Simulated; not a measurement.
Q: Each is relaxed and computed with an electronic-structure code at the r²SCAN level (PAW). Which is the only one with a gap?
A. CuSnF6, P-1 (Pearson symbol aP8)
B. LaCu2Ge2, I4/mmm (La on 2a, Cu on 4d, Ge on 4e)
C. Sc3SnC, anti-perovskite
D. Cu3Ge, Pmmn (Cu on 2b, Cu on 4e, Ge on 2a)

A: A, CuSnF6, P-1 (Pearson symbol aP8). CuSnF6: gap 1.00 eV (indirect); Cu3Ge: metal; Sc3SnC: metal; LaCu2Ge2: metal. Spin orders computed, not proven ground states: CuSnF6, P-1 (Pearson symbol aP8) ferromagnetic. Standing as an ambient phase not checked: CuSnF6, P-1 (Pearson symbol aP8); Cu3Ge, Pmmn (Cu on 2b, Cu on 4e, Ge on 2a); Sc3SnC, anti-perovskite; LaCu2Ge2, I4/mmm (La on 2a, Cu on 4d, Ge on 4e). All cells were relaxed under the symmetry of their starts (and spin orders); stability against distortions was not tested throughout. Rows with no word on spin ran without spin polarisation. No Hubbard U is applied. Scalar-relativistic: spin–orbit coupling is off unless named, which matters more the heavier the elements.

Potentials: the later of the program's two PAW sets.
